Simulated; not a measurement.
Input:

Input:
```yaml
crystal:
  lattice:
    - [-2.807, 4.7915, 2.7735]
    - [2.807, -4.7915, 2.7735]
    - [2.807, 4.7915, -2.7735]
  atoms:
    - { symbol: S, position: [0.8818, 0.7912, 0.673] }
    - { symbol: S, position: [0.3818, 0.7088, 0.0906] }
    - { symbol: S, position: [0.6182, 0.2912, 0.9094] }
    - { symbol: S, position: [0.1182, 0.2088, 0.327] }
    - { symbol: Si, position: [0.75, 0.75, 0.0] }
    - { symbol: Si, position: [0.25, 0.25, 0.0] }
kpoints:
  mp_grid: { grid: [6, 6, 6] }
hamiltonian:
  xc: r2scan
  dispersion: d4
  pseudopotentials: { kind: paw }
scf:
  occupations: { method: gaussian, width: 0.05 }
relax:
  f_tol: 0.02
  max_steps: 150
  cell: {}
output: { eigenvalues: true }
```

Output (shortened):

```
Pseudopotential: S, paw, valence charge 6
Pseudopotential: Si, paw, valence charge 4
Functional definition: r2SCAN
Crystal: 6 atoms, lattice volume = 149.211 Å³
Basis set: ecut = 500 eV, 3829 PW (Γ), exchange–correlation on 192×192×192 points (64 copies of the dense FFT grid, shifted against one another)
Bands: 22, of which v1, the nominal top of the filled ones, is band 16 counted from 1 (15 counted from 0)
Symmetry: 8 space group operations
Space group: Ibam (ITA 72), of the structure as read, at distance tolerance 5.3e-5 Å
k-points: 46 of 216
SCF 1 converged in 7 iterations: F = -4906.532808 eV  dr2 = 3.17e-9
relax step   1: F+E_penalty+E_count = -4906.53280780 eV  Δ(F+E_penalty+E_count) = +0.000e0 eV  max|allowed force component| = 1.450e-1 eV/Å  Δτ_max = 0.0000 Å  P = -0.874 GPa  Ω = 149.211 Å³  (7 SCF iters, dr2 threshold 1.00e-7 eV, accepted)
Crystal: 6 atoms, lattice volume = 148.307 Å³
Basis set: ecut = 500 eV, 3813 PW (Γ), exchange–correlation on 192×192×192 points (64 copies of the dense FFT grid, shifted against one another)
SCF 2 converged in 5 iterations: F = -4906.537538 eV  dr2 = 1.91e-8
relax step   2: F+E_penalty+E_count = -4906.53753801 eV  Δ(F+E_penalty+E_count) = -4.730e-3 eV  max|allowed force component| = 2.957e-2 eV/Å  Δτ_max = 0.0030 Å  P = -0.226 GPa  Ω = 148.307 Å³  energy of the carried Pulay correction = +7.413e-5 eV  (5 SCF …
Crystal: 6 atoms, lattice volume = 147.562 Å³
Basis set: ecut = 500 eV, 3793 PW (Γ), exchange–correlation on 192×192×192 points (64 copies of the dense FFT grid, shifted against one another)
SCF 3 converged in 4 iterations: F = -4906.537985 eV  dr2 = 2.53e-7
relax step   3: F+E_penalty+E_count = -4906.53798507 eV  Δ(F+E_penalty+E_count) = -4.471e-4 eV  max|allowed force component| = 3.040e-3 eV/Å  Δτ_max = 0.0024 Å  P = +0.015 GPa  Ω = 147.562 Å³  energy of the carried Pulay correction = +1.358e-4 eV  (4 SCF …
Crystal: 6 atoms, lattice volume = 147.617 Å³
SCF 4 converged in 5 iterations: F = -4906.538032 eV  dr2 = 7.00e-10
relax step   4: F+E_penalty+E_count = -4906.53803209 eV  Δ(F+E_penalty+E_count) = -4.702e-5 eV  max|allowed force component| = 5.181e-3 eV/Å  Δτ_max = 0.0012 Å  P = +0.019 GPa  Ω = 147.617 Å³  energy of the carried Pulay correction = +1.312e-4 eV  (5 SCF …
Crystal: 6 atoms, lattice volume = 147.603 Å³
SCF 5 converged in 6 iterations: F = -4906.538079 eV  dr2 = 2.91e-11
relax step   5: F+E_penalty+E_count = -4906.53807905 eV  Δ(F+E_penalty+E_count) = -4.697e-5 eV  max|allowed force component| = 5.722e-3 eV/Å  Δτ_max = 0.0017 Å  P = +0.012 GPa  Ω = 147.603 Å³  energy of the carried Pulay correction = +1.324e-4 eV  (6 SCF iters, accepted)
Crystal: 6 atoms, lattice volume = 147.547 Å³
SCF 6 converged in 7 iterations: F = -4906.538174 eV  dr2 = 2.28e-11
relax step   6: F+E_penalty+E_count = -4906.53817352 eV  Δ(F+E_penalty+E_count) = -9.446e-5 eV  max|allowed force component| = 4.336e-3 eV/Å  Δτ_max = 0.0048 Å  P = -0.001 GPa  Ω = 147.547 Å³  energy of the carried Pulay correction = +1.370e-4 eV  (7 SCF iters, accepted)
Crystal: 6 atoms, lattice volume = 147.547 Å³
SCF 7 converged in 5 iterations: F = -4906.538040 eV  dr2 = 3.93e-11
relax step   7: F+E_penalty+E_count = -4906.53804032 eV  Δ(F+E_penalty+E_count) = +1.332e-4 eV  max|allowed force component| = 4.326e-3 eV/Å  Δτ_max = 0.0000 Å  P = -0.001 GPa  Ω = 147.547 Å³  stress off target by 3.71e-2 GPa  SCF on the basis re-selected at …
SCF converged after 5 iterations
Stability not checked: this state was not tested for a lower state beside it, because too few of the mixer's solves of this state at the end of the SCF gave a …
Free energy (F): -4906.538040 eV
Harris-Foulkes:  -4906.538040 eV  (|F-HF|=3.00e-11)
Internal energy: -4906.538040 eV  (E = F + TS)
E sigma→0 (E₀):  -4906.538040 eV
Fermi energy:    4.294288 eV
--- Per-component energies (eV) ---
  E_band       = -98.009467
  E_kinetic    = 513.393926
  E_local      = -842.656987  (includes V_loc(G=0)·N_el)
  E_nonlocal   = 160.836634
  E_hartree    = 276.885937
  E_xc         = -471.217839
  E_vxc        = -481.069387  (∫ρ·V_xc dr)
  E_paw        = -3476.911835  (= ΣΔE_a)
  E_vpaw       = -25.422158  (= ΣTr[D̂ρ^β])
  E_aug_tail   = 0.000012  (compensation charges beyond the density's cutoff)
  E_vtau       = 23.136579  (kinetic-family band-sum trace: ∫τ·v_τ [+ j·A + Jᵃ·Aᵃ] dr)
  E_ewald      = -1065.669639
  E_disp       = -0.606316  (pairwise vdW)
  E_core_change = -0.591933  (= ΣΔE_core)
  E_smearing   =  0.000000  (= −TS)
  E_closure    = 0.000000  (closes the sum)
  Σ components = -4906.538040   (vs F -4906.538040, Δ=0.00e0)
--- Forces (eV/Å), atoms counted from 1 ---
  atom   1  S     -0.00007410    -0.00432578     0.00000000
  atom   2  S      0.00007410    -0.00432578     0.00000000
  atom   3  S     -0.00007410     0.00432578     0.00000000
  atom   4  S      0.00007410     0.00432578     0.00000000
  atom   5  Si     0.00000000     0.00000000     0.00000000
  atom   6  Si     0.00000000     0.00000000     0.00000000
  max |Σ_I F_I| component: 2.60e-18 eV/Å
--- Stress (GPa, compression-positive) ---
        0.006322       0.000000       0.000000
        0.000000       0.027664       0.000000
        0.000000       0.000000      -0.037139
  P = ⅓ Tr σ = -0.0011 GPa (-0.011 kbar)
--- Band table (eV; the first three rows and the last of 46) ---
  k-point 0: bands = ["-12.6664", "-10.4589", "-9.8510", "-9.7034", "-5.1160", "-3.4535", "-2.2751", "-1.4382", "-1.2644", "-0.2525", "-0.2502", "0.6035", "0.9845", "1.8536", "1.9226", "2.1244", "6.5623", "7.0729", "7.2793", "8.6747", "9.2162", "9.4918"]
  k-point 1: bands = ["-12.6338", "-10.4615", "-9.8906", "-9.7431", "-5.1220", "-3.3519", "-2.2937", "-1.3853", "-1.2731", "-0.2998", "-0.1710", "0.7870", "0.9251", "1.4704", "1.8504", "2.2980", "6.8279", "7.1680", "7.5970", "8.4032", "8.9420", "9.1952"]
  k-point 2: bands = ["-12.5646", "-10.4640", "-9.9948", "-9.8031", "-5.1335", "-3.1411", "-2.2884", "-1.4216", "-1.1272", "-0.4033", "0.0966", "0.7264", "0.7852", "1.1204", "1.7439", "2.5556", "7.2082", "7.5277", "7.9352", "8.0353", "8.5548", "9.1595"]
  k-point 45: bands = ["-12.5020", "-10.4962", "-10.0689", "-9.8767", "-5.2677", "-2.9314", "-1.8939", "-1.0563", "-0.9227", "0.2892", "0.3066", "0.4629", "0.5745", "0.6626", "1.2231", "2.4090", "5.9163", "6.9980", "7.2733", "8.1449", "8.2633", "9.0924"]
--- Relaxed structure (6 steps of the walk, 6 accepted, 1 SCFs on fresh bases) ---
  F+E_penalty+E_count = -4906.53804032 eV   max|allowed force component| = 4.326e-3 eV/Å   (the final SCF, on the basis selected at the relaxed cell)
  cell:  # Å, volume = 147.5466 Å³
    - [-2.7738527355034988, 4.813860709441973, 2.762436795247656]
    - [2.7738527355034988, -4.813860709441973, 2.762436795247656]
    - [2.7738527355034988, 4.813860709441973, -2.762436795247656]
  atoms:
    - { symbol: S, position: [0.8825517279612325, 0.7900859330451644, 0.6726376610063967] }
    - { symbol: S, position: [0.3825517279612324, 0.7099140669548358, 0.0924657949160682] }
    - { symbol: S, position: [0.6174482720387674, 0.2900859330451643, 0.9075342050839317] }
    - { symbol: S, position: [0.11744827203876762, 0.2099140669548358, 0.32736233899360345] }
    - { symbol: Si, position: [0.75, 0.75, 0.0] }
    - { symbol: Si, position: [0.25, 0.25, 0.0] }
```

Cost: around 100 core-seconds (rough) on shared cores.

Symmetry was held in the r²SCAN+D4 relaxation.

Potentials: the later of the program's two PAW sets.

The program is a plane-wave DFT code.
